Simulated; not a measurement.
Input for the program (plane-wave DFT, PAW):

```yaml
crystal:
  lattice:
    - [0.0, 4.2289785417, 4.2289785417]
    - [4.2289785417, 0.0, 4.2289785417]
    - [4.2289785417, 4.2289785417, 0.0]
  atoms:
    - { symbol: Rb, position: [0.25, 0.25, 0.25] }
    - { symbol: Rb, position: [0.75, 0.75, 0.75] }
    - { symbol: Pd, position: [0.0, 0.0, 0.0] }
basis:
  ecutwfc: 420
kpoints:
  mp_grid: { grid: [8, 8, 8] }
hamiltonian:
  xc: lda
scf:
  occupations: { method: gaussian, width: 0.05 }
output:
  forces: true
  stress: true
  eigenvalues: true
```

Launched with
```bash
dft run input.yaml --threads 1 --pin off --max-ram 1331MiB --backend cpu --events-out ev --progress --plain --runs-dir out
```

All numbers below come from DFT LDA, scalar-relativistic, plane waves, PAW.

From the run's log, abridged:

```
Pseudopotentials: kind: paw
Pseudopotential: Rb, paw, valence charge 9, recommended cutoff 420 eV (normal)
Pseudopotential: Pd, paw, valence charge 18, recommended cutoff 420 eV (normal)
Functional definition: SPW92
Crystal: 3 atoms, lattice volume = 151.264 Å³
Basis set: ecut = 420 eV, 2891 PW (Γ)
Bands: 22, of which v1, the nominal top of the filled ones, is band 18 counted from 1 (17 counted from 0)
Symmetry: 48 space group operations
Space group: Fm-3m (ITA 225), of the structure as read, at distance tolerance 5.3e-5 Å
k-points: 29 of 512
Initial density: superposition of atomic densities (neutral atoms: chi_scale 0, normalization atom), corrected by the library's trained network
Initial wavefunctions: pseudopotential atomic-orbital guess
Functional: x = slater, c = lda
SCF iter   1: F=—  HF=-13185.234738 eV  |F-HF|=—  |Δ(HF+E_count)|=         —  Δρ=3.86e-3  dr2=1.49e-2  ethr=1.77e-3  ⟨swp⟩=6.1  Hψ=3156  notcnv=0
SCF iter   2: F=—  HF=-13185.233466 eV  |F-HF|=—  |Δ(HF+E_count)|=   1.27e-3  Δρ=2.01e-3  dr2=6.86e-3  ethr=4.14e-5  ⟨swp⟩=2.2  Hψ=1245  notcnv=0
SCF iter   3: F=—  HF=-13185.234381 eV  |F-HF|=—  |Δ(HF+E_count)|=   9.15e-4  Δρ=2.21e-3  dr2=9.60e-3  ethr=1.90e-5  ⟨swp⟩=2.0  Hψ=812  notcnv=0
SCF iter   4: F=—  HF=-13185.233053 eV  |F-HF|=—  |Δ(HF+E_count)|=   1.33e-3  Δρ=3.41e-4  dr2=4.01e-4  ethr=1.90e-5  ⟨swp⟩=2.0  Hψ=808  notcnv=0
SCF iter   5: F=—  HF=-13185.233243 eV  |F-HF|=—  |Δ(HF+E_count)|=   1.90e-4  Δρ=1.02e-4  dr2=3.52e-5  ethr=1.11e-6  ⟨swp⟩=2.1  Hψ=836  notcnv=0
SCF iter   6: F=—  HF=-13185.233244 eV  |F-HF|=—  |Δ(HF+E_count)|=   3.93e-8  Δρ=2.49e-5  dr2=2.07e-6  ethr=9.77e-8  ⟨swp⟩=2.5  Hψ=937  notcnv=0
SCF iter   7: F=—  HF=-13185.233245 eV  |F-HF|=—  |Δ(HF+E_count)|=   1.77e-6  Δρ=1.17e-5  dr2=3.04e-7  ethr=5.74e-9  ⟨swp⟩=2.2  Hψ=853  notcnv=0
SCF iter   8: F=-13185.233245 eV  HF=-13185.233245 eV  |F-HF|=1.00e-9  |Δ(HF+E_count)|=   1.02e-9  Δρ=9.53e-7  dr2=1.49e-9  ethr=2.78e-10  ⟨swp⟩=6.3  Hψ=2813  notcnv=0
SCF 1 converged in 8 iterations: F = -13185.233245 eV  dr2 = 1.49e-9
SCF converged after 8 iterations
Free energy (F): -13185.233245 eV
Harris-Foulkes:  -13185.233245 eV  (|F-HF|=1.00e-9)
Internal energy: -13185.233245 eV  (E = F + TS)
E sigma→0 (E₀):  -13185.233245 eV
Fermi energy:    3.683044 eV
--- Per-component energies (eV) ---
  E_band       = -583.926476
  E_kinetic    = 902.128765
  E_local      = -4997.688962  (includes V_loc(G=0)·N_el)
  E_nonlocal   = 579.555580
  E_hartree    = 1914.067161
  E_xc         = -422.654144
  E_vxc        = -479.985851  (∫ρ·V_xc dr)
  E_paw        = -8672.445054  (= ΣΔE_a)
  E_vpaw       = -416.071917  (= ΣTr[D̂ρ^β])
  E_aug_tail   = 0.000200  (compensation charges beyond the density's cutoff)
  E_ewald      = -2489.420042
  E_core_change = 1.223252  (= ΣΔE_core)
  E_smearing   =  0.000000  (= −TS)
--- Forces (eV/Å), atoms counted from 1 ---
  atom   1  Rb     0.00000000     0.00000000     0.00000000
  atom   2  Rb     0.00000000     0.00000000     0.00000000
  atom   3  Pd     0.00000000     0.00000000     0.00000000
--- Stress (GPa, compression-positive) ---
       -2.105692       0.000000       0.000000
        0.000000      -2.105692       0.000000
        0.000000       0.000000      -2.105692
  P = ⅓ Tr σ = -2.1057 GPa (-21.057 kbar)
--- Band table (eV; the first three rows and the last of 29) ---
  k-point 0: bands = ["-78.5376", "-44.3645", "-44.3645", "-44.3645", "-24.0819", "-24.0398", "-8.2652", "-8.2652", "-8.2652", "-8.0570", "-8.0570", "-8.0570", "1.5326", "2.7974", "2.7974", "2.8691", "2.8691", "2.8691", "5.8213", "5.8213", "5.8213", "7.3871"]
  k-point 1: bands = ["-78.5376", "-44.3645", "-44.3645", "-44.3645", "-24.0803", "-24.0414", "-8.2594", "-8.2580", "-8.2580", "-8.0691", "-8.0657", "-8.0657", "1.6566", "2.8021", "2.8021", "2.8558", "2.8666", "2.8666", "5.5147", "5.8999", "5.8999", "7.3990"]
  k-point 2: bands = ["-78.5376", "-44.3645", "-44.3645", "-44.3645", "-24.0756", "-24.0458", "-8.2427", "-8.2371", "-8.2371", "-8.1009", "-8.0900", "-8.0900", "1.9998", "2.8137", "2.8137", "2.8316", "2.8605", "2.8605", "4.9739", "6.1064", "6.1064", "7.4541"]
  k-point 28: bands = ["-78.5376", "-44.3645", "-44.3645", "-44.3645", "-24.0604", "-24.0604", "-8.3298", "-8.3219", "-8.1696", "-8.1696", "-8.0207", "-8.0176", "2.7552", "2.7552", "2.7805", "2.8550", "2.8658", "3.2630", "4.9803", "4.9803", "5.5546", "7.0913"]
```

The calculation finished and met its thresholds.

Time and hardware: the LDA single point behind this (3 atoms in its input) took 13 s of wall time on one thread (processor not recorded). The program was a development build.
